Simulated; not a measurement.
## Notes on Rb₂S₃

```yaml
crystal:
  lattice:
    - [3.84194, 5.46739, 0.00000]
    - [3.84194, -5.46739, 0.00000]
    - [0.00000, 0.00000, -7.93984]
  atoms:
    - { symbol: Rb, position: [0.57350, 0.42650, 0.32560] }
    - { symbol: Rb, position: [0.42650, 0.57350, 0.82560] }
    - { symbol: Rb, position: [0.09870, 0.90130, 0.04520] }
    - { symbol: Rb, position: [0.90130, 0.09870, 0.54520] }
    - { symbol: S, position: [0.78950, 0.21050, 0.00000] }
    - { symbol: S, position: [0.21050, 0.78950, 0.50000] }
    - { symbol: S, position: [0.06440, 0.39700, 0.16510] }
    - { symbol: S, position: [0.93560, 0.60300, 0.66510] }
    - { symbol: S, position: [0.60300, 0.93560, 0.16510] }
    - { symbol: S, position: [0.39700, 0.06440, 0.66510] }
```

Single point with PBE, no spin polarisation. Cutoff 420 eV, PAW datasets, 4×4×4 Γ-centred k mesh, gaussian filling (width 0.0283 eV).

(1) Which atom feels the largest force, and which way?

(2) Is it stable against the elements?

(3) Give the Bader charges.

(4) What is the band gap?

(5) What does the stress say?

Origin: a known structure type with other elements, at an estimated volume, so it need not be a known compound. Caveats: atoms or cell far from equilibrium.

## Answers

(1) The largest is on S6 (and as large on other atoms): 1.90 eV/Å, components (0.00, -0.70, -1.77). It makes 52° with the line to a nearest neighbour, S10 at 2.26 Å.

(2) -0.74 eV an atom against the elements' usual phases (free molecules for gases, crystals otherwise, with no correction for O₂ or N₂), so it is bound against them; other compounds may still compete. Relaxing would lower it.

(3) Bader charges in e: Rb +0.81, S -0.70 to -0.22. In the mean Rb gives up most and S takes most.

(4) The gap is 0.97 eV, indirect (the least direct gap found is 1.04 eV). A semilocal functional usually gives too small a gap.

(5) The pressure is -2.6 GPa (compression positive), so with the atoms held at these fractions the cell would first shrink; the forces are large, so a full relaxation may end otherwise. The principal stresses -3.8, -2.5, -1.5 GPa differ, so its shape would change too.

Timing: the run behind this (10 atoms in its input) needed 2 min of wall time on one thread (processor not recorded). The program was a development build.
